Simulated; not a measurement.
KNbO3:
```yaml
crystal:
  lattice:
    - [2.86843, 1.65609, 2.35474]
    - [-2.86843, 1.65609, 2.35474]
    - [0.00000, -3.31218, 2.35474]
  atoms:
    - { symbol: K, position: [0.98756, 0.98756, 0.98756] }
    - { symbol: Nb, position: [0.50090, 0.50090, 0.50090] }
    - { symbol: O, position: [0.96460, 0.47021, 0.47021] }
    - { symbol: O, position: [0.47021, 0.96460, 0.47021] }
    - { symbol: O, position: [0.47021, 0.47021, 0.96460] }
```

Relaxed with PBE. Special points in fractions of this cell's reciprocal vectors: Γ (0.000, 0.000, 0.000); T (0.500, 0.500, 0.500); H2 (0.504, 0.496, 0.500); H0 (0.500, -0.496, 0.496); L (0.500, 0.000, 0.000); S0 (0.498, -0.498, 0.000); S2 (0.502, 0.000, 0.498); F (0.500, 0.000, 0.500).

### Question
List the band energies nearest the valence-band maximum at these points for PBE with spin–orbit coupling in a plane-wave PAW code.

### Answer
In eV from the valence-band maximum; about four levels below and three above (degenerate sets whole), none deeper than 8.9 eV; points with the same levels are listed once.

| k | below | above |
|---|---|---|
| Γ | -1.00 -1.00 -0.96 -0.96 | 2.47 2.47 2.50 2.50 |
| T | -0.03 -0.03 0.00 0.00 | 5.03 5.03 5.33 5.33 |
| L | -1.35 -1.35 -0.97 -0.97 | 2.65 2.65 4.26 4.26 |
| S0 | -1.27 -1.27 -0.05 -0.05 | 4.35 4.35 4.42 4.43 |
| F | -1.27 -1.27 -0.05 -0.05 | 4.35 4.35 4.42 4.42 |

Space group R3m. This is a known low-temperature phase of the composition, computed here at zero pressure and temperature. The cell was relaxed with PBE under the symmetry of its start; of distortions, only those at the zone centre were tested. No spin polarisation was allowed.

Potentials: the later of the program's two PAW sets.
